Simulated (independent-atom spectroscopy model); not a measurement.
Calculated: specular X-ray reflectivity by Parratt recursion with Névot-Croce roughness and Henke factors; no beam divergence or background; θ is the grazing angle of incidence, not 2θ. Photon energy 17479.3 eV (λ = 0.7093 Å).

Q: A film of Ir lies on Si (density 2.33 g/cm³, roughness 0.29 nm). What thickness, density and surface roughness give this curve?

(θ (°), log₁₀ R): (0.060, -0.02), (0.070, -0.03), (0.080, -0.03), (0.090, -0.03), (0.100, -0.04), (0.110, -0.04), (0.120, -0.05), (0.130, -0.05), (0.140, -0.06), (0.150, -0.06), (0.160, -0.07), (0.170, -0.08), (0.180, -0.09), (0.190, -0.09), (0.200, -0.10), (0.210, -0.12), (0.220, -0.13), (0.230, -0.15), (0.240, -0.17), (0.250, -0.20), (0.260, -0.24), (0.270, -0.31), (0.280, -0.43), (0.290, -0.60), (0.300, -0.77), (0.310, -0.92), (0.320, -1.07), (0.330, -1.17), (0.340, -1.33), (0.350, -1.37), (0.360, -1.55), (0.370, -1.59), (0.380, -1.66), (0.390, -1.88), (0.400, -1.79), (0.410, -1.97), (0.420, -2.14), (0.430, -1.99), (0.440, -2.24), (0.450, -2.39), (0.460, -2.18), (0.470, -2.45), (0.480, -2.68), (0.490, -2.36), (0.500, -2.59), (0.510, -3.04), (0.520, -2.57), (0.530, -2.66), (0.540, -3.39), (0.550, -2.86), (0.560, -2.74), (0.570, -3.39), (0.580, -3.30), (0.590, -2.86), (0.600, -3.21), (0.610, -4.13), (0.620, -3.11), (0.630, -3.12), (0.640, -4.24), (0.650, -3.55)

A: The curve was made with thickness 52.7 nm, density 22.35 g/cm³ and roughness 0.83 nm. In a fit the fringe spacing fixes the thickness, the fringe contrast, and the critical angle where the film's is the higher one, the density, and the decay at high angle the roughness. Three successive clear minima on this grid, from 0.57° to 0.64°, give λ/(2Δsin θ) ≈ 58 nm without a refraction correction.
